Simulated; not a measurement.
Relaxed-ion elastic tensor of B6P in space group R-3m (No. 166; B on 18h, B on 18h, P on 6c) in GPa (Voigt order), plane-wave PAW r²SCAN; density 2.61 g/cm³, 8.72 Å³ per atom.

```
 494  86.4  70.1  -8.0   0.0   0.0
86.4   494  70.1   8.0   0.0   0.0
70.1  70.1   428   0.0   0.0   0.0
-8.0   8.0   0.0   209   0.0   0.0
 0.0   0.0   0.0   0.0   209  -8.0
 0.0   0.0   0.0   0.0  -8.0   204
```

**Question.** Is the crystal mechanically stable?

**Answer.** Yes: the smallest eigenvalue of C is 198 GPa.

**Question.** Work out the Voigt, Reuss and Hill averages.

**Answer.** K_V = 208, K_R = 206, K_H = 207; G_V = 204, G_R = 203, G_H = 203 GPa.

**Question.** Give Young's modulus, Poisson's ratio, Pugh's ratio and the universal anisotropy index.

**Answer.** E = 9KG/(3K + G) = 460 GPa; ν = 0.13; K/G = 1.02 (brittle by the Pugh limit of 1.75); A_U = 5G_V/G_R + K_V/K_R − 6 = 0.02.

**Question.** Estimate the sound speeds and the Debye temperature.

**Answer.** v_l = √((K + 4G/3)/ρ) = 13500 m/s, v_t = √(G/ρ) = 8830 m/s, mean 9680 m/s; Θ = (h/k)(3n/4πV)^(1/3) v_m = 1400 K.

**Question.** Solve the Christoffel equation for the three sound speeds along x, y, z.

**Answer.** Eigenvalues of C_ijkl n_j n_l equal ρv². In km/s, slowest first: x 8.72, 9.08, 13.77; y 8.84, 8.95, 13.77; z 8.96, 8.96, 12.81.

**Question.** How much does each axis shrink under pressure?

**Answer.** Linear compressibilities β_i = Σ_j S_ij (j = 1 to 3): x 1.5, y 1.5, z 1.8 per TPa.

The workflow started from a Materials Project entry (that database holds measured and hypothetical structures alike); the Crystallography Open Database copy checked does not list it. Its standing as an ambient phase is unchecked. The cell was relaxed with r²SCAN under the symmetry of its start; phonons on a q-mesh show no instability.

Potentials: the later of the program's two PAW sets.
